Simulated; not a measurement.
An ordered 4-atom cell of LiTlS2 on the zincblende lattice (R3m), relaxed with r2SCAN, was run in a plane-wave code under altered settings. All numbers are computed, without spin polarisation but where a row says otherwise.

```
Li Tl S
1.0
     2.03077    1.17246    6.68655
    -2.03077    1.17246    6.68655
     0.00000   -2.34493    6.68655
Li Tl S
1 1 2
Direct
  0.00941 0.00941 0.00941
  0.48937 0.48937 0.48937
  0.36906 0.36906 0.36906
  0.88216 0.88216 0.88216
```

The base run's other keys:
```yaml
kpoints:
  mp_grid: { grid: [4, 4, 4] }
hamiltonian:
  xc: hse06
scf:
  occupations: { method: fermi_dirac, width: 0.02 }
  n_extra_bands: 5
```

It takes 22 iterations with 1865 plane waves at 420 eV and 13 k points, and leaves a mean stress of -0.43 GPa. The gap over this mesh is 1.030 eV.

Outcomes, with energy and stress as changes against the base:
```
                                    setting    outcome  ΔF (meV/atom)  Δ mean stress (GPa)  gap on the mesh (eV)  iterations
PBE hybrid, exx coeff 1.5, omega 0.2078 1/Å    refused              –                    –                     –           –
      PBE hybrid, exx coeff 1.0, unscreened  converged              –                 -5.2                 7.163          42
            kpoints.mp_grid.grid: [3, 3, 3]  converged            +23                 +0.2                 1.068          19
                           basis.xc_grid: 3  converged            0.0                  0.0                 1.030          22
```
A dash marks a value that wasn't obtained or can't be compared. Stress is positive in compression.

- PBE hybrid, exx coeff 1.5, omega 0.2078 1/Å. The program doesn't start. Error: invalid value for `hamiltonian.xc.exx.coeff`: must be finite and in (0, 1]; got 1.5
- PBE hybrid, exx coeff 1.0, unscreened. That is 100 % exact exchange, at all ranges, against HSE06's 25 % screened at 0.208 1/Å. The mean stress moves by -5.2 GPa and the gap on the mesh by +6.134 eV (to 7.163). Totals of different functionals aren't comparable.
- kpoints.mp_grid.grid: [3, 3, 3]. The free energy moves by +23 meV an atom, the mean stress by +0.2 GPa and the gap on the mesh by +0.038 eV (to 1.068). The mesh is too coarse.

Within 1 meV an atom, 0.1 GPa and 0.005 eV of the base stay: basis.xc_grid: 3.

Spin-orbit coupling is left out; in compounds of Pb, Bi, Tl or Hg it can lower a gap by up to about 1 eV, split its edges or invert the bands.

The program warns that its thresholds are loose for a hybrid's stress.

The meshes of the hybrids are coarse, so their gaps aren't converged to the digits shown.

Timing: 4 of the runs behind this (inputs of 4 atoms) needed 10 to 32 s of wall time each, on 4 threads (processor not recorded). Of these: HSE06 single point, 19 s. Launch command: `dft run input.yaml --threads 4 --pin off --max-ram 3686MiB --backend cpu --events-out ev --progress --plain --runs-dir out`. The program was a development build.
